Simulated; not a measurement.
In DFT-PBEsol with PAW potentials, C in the hexagonal phase (P6_3/mmc; C on 4e, C on 4f) relaxes to a = 2.505 Å, c = 8.264 Å. C on 4e has 4 nearest neighbours from 1.54 Å (tetrahedral); C on 4f has 4 nearest neighbours from 1.54 Å (tetrahedral).

It is gapped at this level: 4.44 eV (indirect). The valence maximum lies at Γ and the conduction minimum on the Γ–M line, 83 % of the way from Γ (6 equivalent valleys). The screened hybrid HSE06 puts the gap at 5.74 eV. Electrons at the band edge weigh 0.20, 1.8, 1.8 mₑ (principal values).

The bulk modulus is 450 GPa. The relaxed-ion elastic constants in GPa are C11 = 1200, C12 = 108, C13 = 41.9, C33 = 1280, C44 = 480. The elastic constants imply a Debye temperature near 2230 K. Perturbation theory gives ε∞ = 5.78 (xx = yy), 6.00 (zz).

The first step of the workflow began from a Materials Project structure, measured or hypothetical. Its sites differ from those of the usual phase in this space group: another stacking or structure type. The PBEsol relaxation kept the symmetry of its start; its stability against distortions is not shown here.

Potentials: the earlier of the program's two PAW sets. The files were generated under PBE; for other functionals the program regenerates the frozen cores, and for LDA and PBEsol the local potential too.
